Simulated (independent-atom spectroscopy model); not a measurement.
**KRb₂CuF₆: X-ray fluorescence**

Material: KRb₂CuF₆, density 3.641 g/cm³ (from a DFT-relaxed cell). Calculated with the Sherman equation for a thick sample under monochromatic light: primary fluorescence only, ideal detector. Only a fixed set of main lines is modelled (Kα, Kβ; from Sc Lℓ, Lη, Lα, Lβ1-4,6,15, Lγ1-3; from Gd Mα and Mβ, which are rough), and Siegbahn partners within 80 eV are merged at their weighted mean. Lines under 1 keV or 0.3 % are left out.

Input settings:

```yaml
task: "xrf"
elements: ["K", "Rb", "Cu", "F"]
counts: [1, 2, 1, 6]
density: 3.641   # g/cm^3
photon_energy: 17.479   # keV
incidence_angle: 60   # deg
take_off_angle: 40   # deg
```

Conditions: 17.479 keV photons, incidence 60°, take-off 40° from the surface.

```
energy (keV)  assignment  relative intensity  depth (μm)
       8.041    Cu Kα1,2                 9.5          16
       8.905    Cu Kβ1,3                 1.5          19
      13.375    Rb Kα1,2               100.0          26
      14.958    Rb Kβ1,3                17.8          30
      15.185      Rb Kβ2                 2.1          30
```

The depth is the 1/e sampling depth of each line in this geometry.

No peak is listed for K, F: its lines are not excited, lie outside the range or fall under the cut.
